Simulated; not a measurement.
## Bi4Te and its competing phases

Computed with DFT PBE, scalar-relativistic, plane waves, PAW. Settings: cutoff 420 eV, Γ-centred meshes spaced at most about 0.3 Å⁻¹, and about 0.25 Å⁻¹ or finer for metals (2π included), Gaussian smearing. No spin polarisation.

Formation energies are uncorrected and refer to the elements' standard structures at the same level.

All energies are static (0 K, no zero-point motion). These runs have no spin–orbit coupling, which can matter for Bi and Te. The reference form of Te is held partly by dispersion forces, which this level lacks.

The competitors are the elements and 6 reference phases of this chemical system (from databases or known types: Bi2Te, Bi2Te3, Bi4Te3, Bi8Te9, BiTe, BiTe3), relaxed at the same level; other known phases may be missing.

The candidate was reached from: random cell.

```
CELL_PARAMETERS angstrom
3.42269 1.97609 5.21908
-3.42269 1.97609 5.21908
0.00000 -3.95218 5.21908
ATOMIC_POSITIONS crystal
Bi 0.50000 0.50000 0.50000
Bi 0.55831 0.44169 0.00000
Bi 0.00000 0.55831 0.44169
Bi 0.44169 0.00000 0.55831
Te 0.00000 0.00000 0.00000
```

The lowest competing mixture at this composition:

```json
{"phase": "Bi", "space group": "-", "source": "element", "share of atoms": "0.5333", "ΔE_f (eV/atom)": "-0.0015"}
{"phase": "Bi4Te3", "space group": "R-3m (No. 166)", "source": "COD", "share of atoms": "0.4667", "ΔE_f (eV/atom)": "-0.174"}
```

The lowest database cell of Bi (-0.0015) lies slightly below the reference, hence the non-zero entry.

**Question.** What are the hull's energy here, the candidate's formation energy and its margin?

**Answer.** The hull lies at -0.082 eV/atom, the weighted sum of the last column. The candidate has 0.202 eV/atom, which is 0.28 eV/atom above it. The candidate matches no cell in the subsets of the Crystallography Open Database and the Materials Project at hand. A phase this far over the hull is unlikely to be made.
